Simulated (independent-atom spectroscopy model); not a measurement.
# LaTl: electron backscattering and penetration

Material: LaTl, density 9.349 g/cm³ (from a cell in the Crystallography Open Database). Monte Carlo simulation with 6000 electron tracks, free-atom Dirac elastic cross sections and the Joy-Luo stopping power; no straggling, secondaries or channelling.

Input settings:

```yaml
task: "sem"
elements: ["La", "Tl"]
counts: [1, 1]
density: 9.349   # g/cm^3
beam_energy: [3, 7, 15]   # keV
tilt: 30   # deg
```

Beam tilt 30° from the normal.

```
beam (keV)  backscatter coefficient  mean exit energy / beam energy  depth holding 99 % of tracks (nm)  median deposition depth (nm)  radius holding 90 % of exits (nm)
         3                     0.47                            0.75                                 67                            18                                 33
         7                     0.49                            0.77                                210                            58                                110
        15                     0.50                            0.78                                690                           190                                360
```

Run: 0.86 s of CPU time on 1 thread of Intel(R) Xeon(R) Processor @ 2.60GHz (shared host), peak memory 0.87 GiB.
